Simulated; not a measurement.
LiBr (rock salt, Fm-3m) at seven volumes, LDA (plane waves, PAW), scaled uniformly. One row is withheld.

```json
[
 {"V (Å³/atom)": "17.034", "P (GPa)": "3.86", "gap on the k-mesh (eV)": "5.49"},
 {"V (Å³/atom)": "17.595", "P (GPa)": "2.36", "gap on the k-mesh (eV)": "5.47"},
 {"V (Å³/atom)": "18.157", "P (GPa)": "1.08", "gap on the k-mesh (eV)": "5.31"},
 {"V (Å³/atom)": "18.718", "P (GPa)": "0.00", "gap on the k-mesh (eV)": "5.14"},
 {"V (Å³/atom)": "19.280", "P (GPa)": "-0.93", "gap on the k-mesh (eV)": "4.99"},
 {"V (Å³/atom)": "19.841", "P (GPa)": "-1.71", "gap on the k-mesh (eV)": "4.86"},
 {"V (Å³/atom)": "20.403", "P (GPa)": "?", "gap on the k-mesh (eV)": "?"}
]
```

Fit the shown pressures and predict the withheld one.

P = (3/2)B₀(x^(7/2) − x^(5/2))[1 + (3/4)(B′ − 4)(x − 1)] with x = (V₀/V)^(2/3). Least squares on the six rows gives V₀ = 18.717 Å³/atom, B₀ = 33.3 GPa, B′ = 4.38. At V = 20.403, x = 0.9441 and P = -2.38 GPa. The run itself gave -2.37 GPa.

Do the same for the gap.

A parabola in y = ln(V/V₀) gives E_g = 5.17 + (-4.9)y + (-12)y² eV; at y = 0.0862 that is 4.65 eV. The run gave 4.73 eV, so one smooth curve does not hold; the edges may move to other bands or points.

The LDA relaxation kept the symmetry of its start; phonons on a q-mesh show no instability. Spin–orbit coupling is left out wherever it is not named.

Potentials: the later of the program's two PAW sets.
